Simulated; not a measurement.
Input:

Input:
```yaml
crystal:
  lattice:
    - [2.6985050062, 1.5579825917, 4.8313987356]
    - [-2.6985050062, 1.5579825917, 4.8313987356]
    - [0.0, -3.1159651834, 4.8313987356]
  atoms:
    - { symbol: In, position: [0.5, 0.5, 0.5] }
    - { symbol: In, position: [0.0, 0.0, 0.0] }
    - { symbol: F, position: [0.3730937997, 0.75, 0.1269062003] }
    - { symbol: F, position: [0.6269062003, 0.25, 0.8730937997] }
    - { symbol: F, position: [0.1269062003, 0.3730937997, 0.75] }
    - { symbol: F, position: [0.8730937997, 0.6269062003, 0.25] }
    - { symbol: F, position: [0.75, 0.1269062003, 0.3730937997] }
    - { symbol: F, position: [0.25, 0.8730937997, 0.6269062003] }
kpoints:
  mp_grid: { grid: [6, 6, 6] }
hamiltonian:
  xc: pbesol
  pseudopotentials: { kind: paw }
scf:
  occupations: { method: fixed }
dielectric: {}
```

Output (shortened):

```
Pseudopotential: In, paw, valence charge 13
Pseudopotential: F, paw, valence charge 7
Functional definition: PBEsol
Crystal: 8 atoms, lattice volume = 121.874 Å³
Basis set: ecut = 420 eV, 2363 PW (Γ), exchange–correlation on 80×80×80 points (8 copies of the dense FFT grid, shifted against one another)
Bands: 42, of which v1, the nominal top of the filled ones, is band 34 counted from 1 (33 counted from 0)
Symmetry: 12 space group operations
k-points: 68 of 216 (irreducible under 2 space group operations, time reversal used)
SCF iter   1: F=—  HF=-15856.691172 eV  |F-HF|=—  |Δ(HF+E_count)|=         —  Δρ=1.35e-2  dr2=1.32e-1  ethr=1.77e-3  ⟨swp⟩=5.0  Hψ=9668  notcnv=0  defer=408
preconditioner: auto → Resta (q_TF=auto, 2.475 Å⁻¹)
SCF iter   2: F=—  HF=-15856.653231 eV  |F-HF|=—  |Δ(HF+E_count)|=   3.79e-2  Δρ=2.22e-3  dr2=2.58e-3  ethr=1.95e-4  ⟨swp⟩=2.0  Hψ=4715  notcnv=0  defer=408
SCF iter   3: F=—  HF=-15856.652793 eV  |F-HF|=—  |Δ(HF+E_count)|=   4.37e-4  Δρ=7.41e-4  dr2=4.12e-4  ethr=3.80e-6  ⟨swp⟩=2.0  Hψ=4705  notcnv=0  defer=408
SCF iter   4: F=—  HF=-15856.652868 eV  |F-HF|=—  |Δ(HF+E_count)|=   7.46e-5  Δρ=2.10e-4  dr2=3.79e-5  ethr=6.06e-7  ⟨swp⟩=2.0  Hψ=3353  notcnv=0  defer=382
SCF iter   5: F=—  HF=-15856.652889 eV  |F-HF|=—  |Δ(HF+E_count)|=   2.14e-5  Δρ=2.34e-5  dr2=6.11e-7  ethr=5.57e-8  ⟨swp⟩=3.0  Hψ=5150  notcnv=0  defer=183
SCF iter   6: F=—  HF=-15856.652890 eV  |F-HF|=—  |Δ(HF+E_count)|=   8.40e-7  Δρ=4.00e-6  dr2=2.43e-8  ethr=8.99e-10  ⟨swp⟩=2.6  Hψ=5254  notcnv=0  defer=183
SCF iter   7: F=—  HF=-15856.652890 eV  |F-HF|=—  |Δ(HF+E_count)|=   3.55e-8  Δρ=8.88e-7  dr2=1.55e-9  ethr=3.57e-11  ⟨swp⟩=2.0  Hψ=3860  notcnv=0  defer=183
SCF iter   8: F=-15856.652890 eV  HF=-15856.652890 eV  |F-HF|=2.26e-10  |Δ(HF+E_count)|=   5.05e-9  Δρ=2.18e-7  dr2=6.72e-11  ethr=1.00e-12  ⟨swp⟩=9.7  Hψ=11578  notcnv=0
SCF 1 converged in 8 iterations: F = -15856.652890 eV  dr2 = 6.72e-11
NSCF: frozen V_eff on 5 k-points
DFPT response loops at Γ: preconditioner auto → none (the input reference at scf.mixing.eps_inf says where Resta's filter doesn't serve); β = 0.50 …
SCF converged after 8 iterations
Free energy (F): -15856.652890 eV
Harris-Foulkes:  -15856.652890 eV  (|F-HF|=2.26e-10)
Internal energy: -15856.652890 eV  (E = F + TS)
E sigma→0 (E₀):  -15856.652890 eV
Fermi energy:    0.899989 eV
--- Per-component energies (eV) ---
  E_band       = -428.125169
  E_kinetic    = 1725.099950
  E_local      = -6639.804895  (includes V_loc(G=0)·N_el)
  E_nonlocal   = 1191.524636
  E_hartree    = 2559.541977
  E_xc         = -890.060538
  E_vxc        = -797.788064  (∫ρ·V_xc dr)
  E_paw        = -9347.307262  (= ΣΔE_a)
  E_vpaw       = -1026.252545  (= ΣTr[D̂ρ^β])
  E_aug_tail   = 0.012305  (compensation charges beyond the density's cutoff)
  E_ewald      = -4456.385526
  E_core_change = 0.726461  (= ΣΔE_core)
  E_smearing   =  0.000000  (= −TS)
  E_closure    = 0.000000  (closes the sum)
  Σ components = -15856.652890   (vs F -15856.652890, Δ=0.00e0)
  [band-id]    e_kinetic+e_local+e_nonlocal+2·e_hartree+e_vxc+e_vpaw+e_augmentation_tail = -428.124658   (vs E_band -428.125169, Δ=5.12e-4)
--- Band table (eV; the first three rows and the last of 68) ---
  k-point 0: bands = ["-19.2742", "-18.8618", "-18.8618", "-18.7170", "-18.6813", "-18.6813", "-10.0535", "-10.0535", "-9.5463", "-9.5463", "-9.5264", "-9.3912", "-9.3886", "-9.3886", "-8.8308", "-8.8308", "-4.3307", "-2.1741", "-2.1741", "-1.9089", …
  k-point 1: bands = ["-19.2357", "-18.8542", "-18.8521", "-18.7322", "-18.7146", "-18.6959", "-9.9833", "-9.9832", "-9.5357", "-9.5349", "-9.5164", "-9.3992", "-9.3987", "-9.3981", "-8.9311", "-8.9283", "-4.2207", "-2.3574", "-1.9872", "-1.8045", "-0.3484", …
  k-point 2: bands = ["-19.1301", "-18.8534", "-18.8260", "-18.8074", "-18.7491", "-18.7329", "-9.7859", "-9.7852", "-9.5066", "-9.5046", "-9.4895", "-9.4270", "-9.4247", "-9.4218", "-9.1854", "-9.1794", "-3.8996", "-2.8405", "-1.5091", "-1.4662", "-0.5334", …
  k-point 67: bands = ["-19.0050", "-19.0050", "-18.7742", "-18.7742", "-18.7742", "-18.7742", "-9.5052", "-9.5052", "-9.5052", "-9.5052", "-9.4606", "-9.4606", "-9.4606", "-9.4606", "-9.4568", "-9.4568", "-3.2630", "-3.2630", "-0.9421", "-0.9421", "-0.9421", …
--- Dielectric response (ions clamped): 2 representative field directions + reference, on 68 of 216 k-points (Σ response iterations 16) ---
  ε∞ (high-frequency dielectric tensor):
        2.342354     0.000000     0.000000
        0.000000     2.342354     0.000000
        0.000000     0.000000     2.390645
  Born effective charges Z* (e; rows j = field, columns β = displacement):
    site 0:
         3.21120   -0.32835    0.00000
         0.32835    3.21120    0.00000
         0.00000    0.00000    3.36122
    site 1:
         3.21120    0.32835    0.00000
        -0.32835    3.21120    0.00000
         0.00000    0.00000    3.36122
    site 2:
        -1.24149    0.29634   -0.50108
         0.29634   -0.89931    0.28930
        -0.49343    0.28488   -1.12041
    site 3:
        -1.24149    0.29634   -0.50108
         0.29634   -0.89931    0.28930
        -0.49343    0.28488   -1.12041
    site 4:
        -0.72822    0.00000    0.00000
         0.00000   -1.41258   -0.57860
         0.00000   -0.56976   -1.12041
    site 5:
        -0.72822    0.00000    0.00000
         0.00000   -1.41258   -0.57860
         0.00000   -0.56976   -1.12041
    site 6:
        -1.24149   -0.29634    0.50108
        -0.29634   -0.89931    0.28930
         0.49343    0.28488   -1.12041
    site 7:
        -1.24149   -0.29634    0.50108
        -0.29634   -0.89931    0.28930
         0.49343    0.28488   -1.12041
  Z* charge neutrality: 5.162e-5 e pre-enforcement
  k-mesh period / interband length: 32.4 Å / 1.12 Å = 28.79 at k = (0.0000, 0.0000, 0.0000), direct gap 4.224 eV — 14 or more, which is no proof of convergence
```

Cost: roughly 3 core-minutes on shared cores.

Space group R-3c. The first step of the workflow began from a Materials Project structure, measured or hypothetical; the Crystallography Open Database files this formula in space group No. 167, but the cells were not matched. Whether it is the stable phase at ambient conditions was not checked. The cell was relaxed with PBEsol under the symmetry of its start; whether a distortion lowers the energy is not shown. Spin–orbit coupling is left out wherever it is not named.

Potentials: the later of the program's two PAW sets.

The program is a plane-wave DFT code.
